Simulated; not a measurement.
## Ba3P2: reading a single point

```
Ba P
1.0
     7.25958    0.00000    0.00000
     0.00000    7.25958    0.00000
     0.00000    0.00000    7.25958
Ba P
6 4
Direct
  0.00000 0.50000 0.50000
  0.00000 0.50000 0.00000
  0.50000 0.00000 0.50000
  0.00000 0.00000 0.50000
  0.50000 0.00000 0.00000
  0.50000 0.50000 0.00000
  0.25000 0.25000 0.25000
  0.25000 0.75000 0.75000
  0.75000 0.75000 0.25000
  0.75000 0.25000 0.75000
```

Level: PBE, no spin polarisation; 420 eV; 5×5×5 Γ-centred mesh; gaussian occupations (width 0.2781 eV); the program, fixed geometry.

**Charges.** Bader charges in e: Ba +1.16, P -1.74. In the mean Ba gives up most and P takes most.
**Electronic structure.** The gap is 0.93 eV, direct at the points sampled.
**Formation energy.** -0.77 eV an atom against the elements' usual phases (free molecules for gases, crystals otherwise, with no correction for O₂ or N₂), so it is bound against them; other compounds may still compete. Relaxing would lower it.
**Stress.** The pressure is 3.0 GPa (compression positive), so with the atoms held at these fractions the cell would first expand.
**Contacts.** Ba–P at 3.14 Å: least valence density 0.19 e/Å³ and ELF 0.22 there. Ba–Ba at 3.63 Å: least valence density 0.06 e/Å³ and ELF 0.02 there, a closed-shell (ionic or weak) contact. Both are smooth PAW fields, read partly inside the augmentation spheres.

Origin: a known structure type with other elements, at an estimated volume, so it need not be a known compound. Caveats: wide smearing.

Cost: the run behind this (10 atoms in its input) needed 1.9 min (wall time) on one thread (processor not recorded). Launch command: `dft run input.yaml --threads 1 --pin off --max-ram 2560MiB --backend cpu --events-out ev --progress --plain --runs-dir out`. The program was a development build.
